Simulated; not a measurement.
TiSi2 (Cmcm), relaxed and computed with several functionals (plane waves, PAW).

```csv
functional,a (Å),c (Å),V (Å³/atom),ΔH_f (eV/atom),B₀ by P(V) fit (GPa)
r²SCAN,3.527,3.566,14.17,-0.54,130
PBE,3.546,3.579,14.35,-0.56,126
LDA,(withheld),(withheld),(withheld),(withheld),(withheld)
PBEsol,3.515,3.557,13.90,-0.67,137
```

**Question.** What belongs in the gaps?

**Answer.** 
- LDA, a (Å): 3.486
- LDA, c (Å): 3.532
- LDA, V (Å³/atom): 13.60
- LDA, ΔH_f (eV/atom): -0.67
- LDA, B₀ by P(V) fit (GPa): 143

All cells were relaxed under the symmetry of their starts (and spin orders); stability against distortions was not tested throughout. Named crystals with no word on spin ran without spin polarisation.

Potentials: the earlier of the program's two PAW sets. The files were generated under PBE; for other functionals the program regenerates the frozen cores, and for LDA and PBEsol the local potential too.

The program is a plane-wave DFT code.

Formation energies count from the lowest solids of the elements computed at the same level, not from gases.
